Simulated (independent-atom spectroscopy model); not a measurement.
# BaVSi₂O₇: ion backscattering

Material: BaVSi₂O₇, density 3.914 g/cm³ (from a DFT-relaxed cell). Calculated for a thin film: kinematic factor at the mean atomic weight, Rutherford cross section in the laboratory frame with L'Ecuyer screening, area = atoms × cross section. Energy loss, isotope splitting and nuclear resonances are left out, resolution is ideal, and atoms about as light as the ion give no peak.

Conditions: 2 MeV ⁷Li ions, scattering angle 120°.

| energy (keV) | assignment | relative intensity | kinematic factor | cross section (b/sr) |
| --- | --- | --- | --- | --- |
| 481 | O | 11.4 | 0.2407 | 0.259 |
| 928 | Si | 11.8 | 0.4641 | 0.941 |
| 1319 | V | 16.7 | 0.6596 | 2.67 |
| 1716 | Ba | 100.0 | 0.8578 | 15.9 |

Question: How do the shares of the listed intensity compare with the atomic fractions?

Answer: Ba: 71.5 % of the intensity, 9.1 % of the atoms; V: 12.0 % of the intensity, 9.1 % of the atoms; Si: 8.4 % of the intensity, 18.2 % of the atoms; O: 8.1 % of the intensity, 63.6 % of the atoms. The Rutherford cross section grows roughly as Z².
